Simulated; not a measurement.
NaTl₃F₆:
```
CELL_PARAMETERS angstrom
      0.00000     4.38624     4.38624
      4.38624     0.00000     4.38624
      4.38624     4.38624     0.00000
ATOMIC_POSITIONS crystal
  Na 0.00000 0.00000 0.00000
  Tl 0.25000 0.25000 0.25000
  Tl 0.75000 0.75000 0.75000
  Tl 0.50000 0.50000 0.50000
  F  0.74633 0.25367 0.25367
  F  0.25367 0.74633 0.74633
  F  0.25367 0.74633 0.25367
  F  0.74633 0.25367 0.74633
  F  0.25367 0.25367 0.74633
  F  0.74633 0.74633 0.25367
```

Relaxed with r²SCAN.

Task: Give charges and volumes of the independent atoms from Bader basins, r²SCAN in a plane-wave PAW code.

Result: 

```
atom  Bader charge (e)  Bader volume (Å³)
----  ----------------  -----------------
Na1              +0.90                7.4
Tl2              +0.89               28.5
Tl4              +1.91               14.2
F5               -0.76               15.0
```

Space group Fm-3m. The workflow started from a Materials Project entry (that database holds measured and hypothetical structures alike); the Crystallography Open Database copy checked does not list it. Its standing as an ambient phase is unchecked. Symmetry was held in the r²SCAN relaxation; its stability against distortions is not shown here. Spin–orbit coupling is left out wherever it is not named.

Potentials: the later of the program's two PAW sets.
